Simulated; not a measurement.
## Profile along the C–C line in hypothetical C (space group Pm-3n)

hypothetical C (space group Pm-3n)

```
C
1.0
    3.81776     0.00000     0.00000
    0.00000     3.81776     0.00000
    0.00000     0.00000     3.81776
C
8
Direct
  0.25000   0.00000   0.50000
  0.75000   0.00000   0.50000
  0.00000   0.50000   0.25000
  0.00000   0.50000   0.75000
  0.50000   0.25000   0.00000
  0.50000   0.75000   0.00000
  0.00000   0.00000   0.00000
  0.50000   0.50000   0.50000
```

Fields along a shortest C–C line of a {100} plane (1.91 Å), from C to C, interpolated on the slice's grid (28 points along the 3.82 Å cell edge). The numbers are results of PBEsol (plane waves to 420 eV, PAW, scalar-relativistic), not measurements. k mesh 12×12×12. These are valence fields of a PAW run, semicore shells included where kept as valence: close to a nucleus they are smooth pseudo fields. C was placed on the given prototype; in this space group it isn't among the measured cells at hand, so it is a hypothetical phase, unless it forms under other conditions; the measured ambient cells at hand have space group No. 194 or 225 or 227. C was relaxed with its symmetry unable to fall.

| distance from C (Å) | valence electron density (e/Å³) | electron localisation function |
|---|---|---|
| 0.00 | 1.36 | x |
| 0.10 | 1.41 | x |
| 0.19 | 1.50 | x |
| 0.29 | 1.56 | x |
| 0.38 | 1.52 | x |
| 0.48 | 1.38 | 0.76 |
| 0.57 | 1.19 | 0.80 |
| 0.67 | 0.99 | 0.79 |
| 0.76 | 0.83 | 0.74 |
| 0.86 | 0.73 | 0.66 |
| 0.95 | 0.70 | 0.62 |
| 1.05 | 0.73 | 0.66 |
| 1.15 | 0.83 | 0.74 |
| 1.24 | 0.99 | 0.79 |
| 1.34 | 1.19 | 0.80 |
| 1.43 | 1.38 | 0.76 |
| 1.53 | 1.52 | x |
| 1.62 | 1.56 | x |
| 1.72 | 1.50 | x |
| 1.81 | 1.41 | x |
| 1.91 | 1.36 | x |

x: too close to a nucleus for the ELF to mean much.

Density on the C–C line (1.91 Å) at its midpoint: 0.70 e/Å³. ELF at that point: 0.62.
